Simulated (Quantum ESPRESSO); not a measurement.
Cs₂NaYBr₆, space group Fm-3m (No. 225):

```
CELL_PARAMETERS angstrom
      0.00000     5.75597     5.75597
      5.75597     0.00000     5.75597
      5.75597     5.75597     0.00000
ATOMIC_POSITIONS crystal
  Cs 0.75000 0.75000 0.75000
  Cs 0.25000 0.25000 0.25000
  Na 0.50000 0.50000 0.50000
  Y  0.00000 0.00000 0.00000
  Br 0.75659 0.24341 0.24341
  Br 0.24341 0.75659 0.75659
  Br 0.24341 0.75659 0.24341
  Br 0.75659 0.24341 0.75659
  Br 0.24341 0.24341 0.75659
  Br 0.75659 0.75659 0.24341
```
The cell comes from the Materials Project (a computed structure). It is Cs2NaYBr6 in Fm-3m; whether this form has been observed was not checked. Stability against distortions was not tested. The run has no spin polarisation.

| site | Wyckoff letter | site symmetry |
|---|---|---|
| Cs | c | -43m |
| Na | b | m-3m |
| Y | a | m-3m |
| Br | e | 4mm |

Cores are frozen. Against all-electron runs on small test molecules, this scheme's |Vzz| missed by −5 % on Br.

Question: Where does symmetry force the field gradient to vanish or to be axial, and what does the PAW reconstruction of the field gradient on a scalar-relativistic PBE ground state (a modified build of Quantum ESPRESSO, JTH datasets) give?

Answer: 
```tsv
site	by symmetry	Vzz (a.u.)	η_Q
Cs	vanishes (cubic site)	0	–
Na	vanishes (cubic site)	0	–
Y	vanishes (cubic site)	0	–
Br	axial, η = 0 (an axis of order 3 or more)	1.037	0.00
```
